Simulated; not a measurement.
BaGaSiH in space group P3m1 (No. 156; Ba on 1a, Ga on 1c, Si on 1b, H on 1c), DFT-r²SCAN with PAW potentials, all energies at zero smearing, with the estimated change up to a 700 eV cutoff added, with one set of potentials and settings (totals compare only within such a set). Cell of 4 atoms (1 Ba, 1 Ga, 1 Si, 1 H): -10411.852 eV.

| element | reference phase | E (eV/atom) |
|---|---|---|
| Ba | Im-3m, 1 atoms in the cell | -5964.4614 |
| Ga | Cmce, 4 atoms in the cell | -3790.2689 |
| Si | Fd-3m, 2 atoms in the cell | -639.0667 |
| H | P2_12_12_1, 8 atoms in the cell | -15.9458 |

Formation energy per atom, worked out: (-10411.852 − 1×(-5964.4614) − 1×(-3790.2689) − 1×(-639.0667) − 1×(-15.9458))/4 = -0.527 eV/atom (-51 kJ per mol of atoms), at 0 K, without zero-point energy or fitted corrections.

The workflow started from a Materials Project entry (that database holds measured and hypothetical structures alike); the Crystallography Open Database files this formula in space group No. 156, but the cells were not matched. Its standing as an ambient phase is unchecked. The r²SCAN relaxation kept the symmetry of its start; whether a distortion lowers the energy is not shown. The references are the lowest solids computed at this level, not always the standard phases (solids in place of the gases). Scalar-relativistic: spin–orbit coupling is off unless named, which matters more the heavier the elements.

Potentials: the later of the program's two PAW sets.
